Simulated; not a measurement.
Al3SiCN3 in space group P3m1 (No. 156; Pearson symbol hP8), the unnamed program at the PBEsol level (PAW). The conduction-band minimum lies at Γ, with 1 equivalent valley. Second derivatives d²E/dk² of the lowest band at one valley (eV·Å²), along Cartesian directions:

```csv
direction,d²E/dk²
[100],30.37
[010],30.37
[001],15.88
[110],30.37
[101],23.13
[011],23.13
```

Q: Find the principal effective masses, the density-of-states mass and the conductivity mass.

A: Off-diagonal terms follow from H_xy = H[110] − (H_xx + H_yy)/2, and m*/mₑ = 7.620 eV·Å² over each eigenvalue: 0.25, 0.25, 0.48. One valley's DOS mass (m₁m₂m₃)^(1/3) = 0.31, conductivity mass 3/(Σ 1/mᵢ) = 0.30 mₑ.

Q: What effective density of states Nc follows at 300 K for parabolic valleys?

A: Nc = 2.509e19 × 1 × (0.31)^(3/2) ≈ 4.3e18 cm⁻³.

Q: With the computed static dielectric constant 11.1 (mean of the diagonal), estimate a hydrogenic donor's binding energy and radius.

A: E = 13.606 eV × 0.30/11.1² ≈ 33 meV; a = 0.529 Å × ε/m* ≈ 20 Å. Semilocal masses tend to be too small when the gap is underestimated.

The start of the workflow was typed in or built on a structure type; neither database checked (COD, Materials Project) lists it. Its standing as an ambient phase is unchecked. Symmetry was held in the PBEsol relaxation; its stability against distortions is not shown here.

Potentials: the earlier of the program's two PAW sets. The files were generated under PBE; for other functionals the program regenerates the frozen cores, and for LDA and PBEsol the local potential too.
